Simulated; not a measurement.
# Settings compared: Na3ReF6

The command:

```bash
dft run input.yaml --threads 1 --pin off --max-ram 2560MiB --backend cpu --events-out ev --progress --plain --runs-dir out
```

input.yaml:

```yaml
crystal:
  lattice:
    - [0.0, 4.0264619, 4.0264619]
    - [4.0264619, 0.0, 4.0264619]
    - [4.0264619, 4.0264619, 0.0]
  atoms:
    - { symbol: Re, position: [0.0, 0.0, 0.0] }
    - { symbol: Na, position: [0.25, 0.25, 0.25] }
    - { symbol: Na, position: [0.75, 0.75, 0.75] }
    - { symbol: Na, position: [0.5, 0.5, 0.5] }
    - { symbol: F, position: [0.7971, 0.2029, 0.2029] }
    - { symbol: F, position: [0.2029, 0.7971, 0.2029] }
    - { symbol: F, position: [0.2029, 0.7971, 0.7971] }
    - { symbol: F, position: [0.7971, 0.2029, 0.7971] }
    - { symbol: F, position: [0.2029, 0.2029, 0.7971] }
    - { symbol: F, position: [0.7971, 0.7971, 0.2029] }
  symmetry: { tolerance: 0.0003 }
kpoints:
  mp_grid: { grid: [4, 4, 4], shift: [0, 0, 0] }
magnetization:
  spin_polarized: false
scf:
  occupations: { method: fermi_dirac }
hamiltonian:
  pseudopotentials: { kind: paw }
  xc: r2scan
basis:
  ecutwfc: 500
output:
  forces: true
  stress: true
  eigenvalues: true
```

Origin of the cell: a known structure type with other elements, at an estimated volume, so it need not be a known compound.

The smearing width isn't typed, so it takes its default of 0.1 eV.

Output of this run (shortened):

```
SCF iter   1: F=—  HF=-20194.225188 eV  Δρ=1.39e-2  dr2=4.88e-1  dr2_τ=1.17e0  defer=3
SCF iter   2: F=—  HF=-20194.603078 eV  Δρ=1.02e-2  dr2=2.30e-1  dr2_τ=2.83e-3  defer=12
SCF iter   3: F=—  HF=-20194.588433 eV  Δρ=6.86e-3  dr2=1.08e-1  dr2_τ=2.67e-3  defer=12
SCF iter   4: F=—  HF=-20194.575708 eV  Δρ=2.76e-3  dr2=7.47e-3  dr2_τ=2.23e-3  defer=12
SCF iter   5: F=—  HF=-20194.575510 eV  Δρ=1.39e-3  dr2=3.33e-3  dr2_τ=2.57e-4  defer=12
SCF iter   6: F=—  HF=-20194.574958 eV  Δρ=3.66e-4  dr2=2.90e-4  dr2_τ=1.10e-5  defer=12
SCF iter   7: F=—  HF=-20194.574929 eV  Δρ=4.72e-5  dr2=2.84e-6  dr2_τ=4.79e-7  defer=12
SCF iter   8: F=—  HF=-20194.575056 eV  Δρ=1.03e-5  dr2=1.27e-7  dr2_τ=9.73e-9  defer=12
SCF iter   9: F=-20194.575056 eV  HF=-20194.575056 eV  Δρ=2.63e-6  dr2=6.60e-9  dr2_τ=6.11e-10
SCF 1 converged in 9 iterations: F = -20194.575056 eV  dr2 = 6.60e-9
SCF converged after 9 iterations
Free energy (F): -20194.575056 eV
Harris-Foulkes:  -20194.575056 eV  (|F-HF|=1.57e-9)
Internal energy: -20194.340601 eV  (E = F + TS)
E sigma→0 (E₀):  -20194.457828 eV
Entropy (-TS):   -0.234455 eV (-23.445 meV/atom)
Fermi energy:    9.760435 eV
--- Per-component energies (eV) ---
  E_band       = -1244.392173
  E_kinetic    = 2226.908750
  E_local      = -10175.265879  (includes V_loc(G=0)·N_el)
  E_nonlocal   = 843.886417
  E_hartree    = 3862.959495
  E_xc         = -984.728456
  E_vxc        = -1218.245708  (∫ρ·V_xc dr)
  E_paw        = -10721.942412  (= ΣΔE_a)
  E_vpaw       = -730.669823  (= ΣTr[D̂ρ^β])
  E_aug_tail   = 0.006509  (compensation charges beyond the density's cutoff)
  E_vtau       = 83.071874  (kinetic-family band-sum trace: ∫τ·v_τ [+ j·A + Jᵃ·Aᵃ] dr)
  E_ewald      = -5245.427003
  E_core_change = -0.738022  (= ΣΔE_core)
  E_smearing   = -0.234455  (= −TS)
  Σ components = -20194.575056   (vs F -20194.575056, Δ=0.00e0)
--- Forces (eV/Å), atoms counted from 1 ---
  atom   1  Re     0.000000    -0.000000     0.000000
[… 4 lines left out …]
  atom   6  F      0.000000    18.464992    -0.000000
  atom   7  F    -18.464992    -0.000000    -0.000000
  atom   8  F      0.000000   -18.464992     0.000000
  atom   9  F      0.000000     0.000000    18.464992
  atom  10  F      0.000000     0.000000   -18.464992
  max |Σ_I F_I| component: 7.07e-15 eV/Å
--- Stress (GPa, compression-positive) ---
       77.580165       0.000000      -0.000000
       -0.000000      77.580165       0.000000
        0.000000      -0.000000      77.580165
  P = ⅓ Tr σ = 77.5802 GPa (775.802 kbar)
```

The same input was run again with these changes:

1. `hamiltonian.xc` r2scan → lda
2. `basis.ecutrho_ratio` default → 12; `kpoints.mp_grid.shift` [0, 0, 0] → [0.5, 0.5, 0.5]
3. `scf.mixing.preconditioner` default → kerker
4. `basis.ecutwfc` 500 → "30 meV"; `scf.max_iter` default → 60

```tsv
run	end	SCF iterations	P (GPa)	max force component (eV/Å)	moment (μB)	ΔE(σ→0) (meV/atom)
base	converged	9	77.58	18.465	–	0
1	converged	9	70.67	17.020	–	–
2	converged	9	77.60	18.458	–	0.38
3	converged	11	77.58	18.465	–	0.00
4	input refused	0	–	–	–	–
```

Energies are compared only where functional, datasets, charge and starting cell are the same.

Caveats of the base run: no moments, though an odd count or open d shells may carry them; no spin-orbit coupling, though heavy elements are present; the given cell is far from equilibrium, with atoms too close or a volume far off; the k mesh is coarse if the cell is a metal.

Run 2: the k mesh keeps only part of the crystal's symmetry.

The base run took 12 s on 1 thread of Arm Neoverse V1, on a shared host, peak memory 0.78 GiB, from the program's own first density.
